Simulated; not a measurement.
Phonons of SnSe (rock salt) at Γ, L = (0.5, 0.0, 0.0), X = (0.5, 0.5, 0.0), L = (0.5, 0.5, 0.5).

SnSe (rock salt)

```xyz
2
Lattice="2.1037 1.2146 3.4346 -2.1037 1.2146 3.4346 0.0000 -2.4291 3.4346" Properties=species:S:1:pos:R:3 pbc="T T T"
Sn     0.0000     0.0000     5.1518
Se     0.0000     0.0000     0.0000
```

The numbers are results of PBEsol (plane waves to 420 eV, PAW, scalar-relativistic), not measurements. Harmonic phonons by density-functional perturbation theory on a 10×10×10 k mesh, in cm⁻¹; i marks imaginary ones, q is in fractions of the reciprocal vectors of the cell shown, and the three acoustic modes at Γ are left out. The non-analytic (LO-TO) term is not included, so polar modes at Γ have their transverse values. SnSe was relaxed with its symmetry unable to fall. The relaxation of SnSe began in P3_121 and ended in this group. This is one of several known forms of SnSe; the measured ambient cells at hand have space group No. 62.

| q | wavenumbers (cm⁻¹) |
|---|---|
| Γ | 39 (×2), 39 |
| L = (0.5, 0.0, 0.0) | 75 (×2), 127 (×2), 134, 140 |
| X = (0.5, 0.5, 0.0) | 46 (×2), 59, 71 (×2), 86 |
| L = (0.5, 0.5, 0.5) | 75 (×2), 127 (×2), 134, 140 |

The structure shows no imaginary mode at these points (lowest 39 cm⁻¹ at Γ); other wave vectors were not tested.

Highest mode in the table: 140 cm⁻¹, at both L points, which are equivalent by symmetry. The longitudinal optical mode at Γ, left out here, could lie higher.
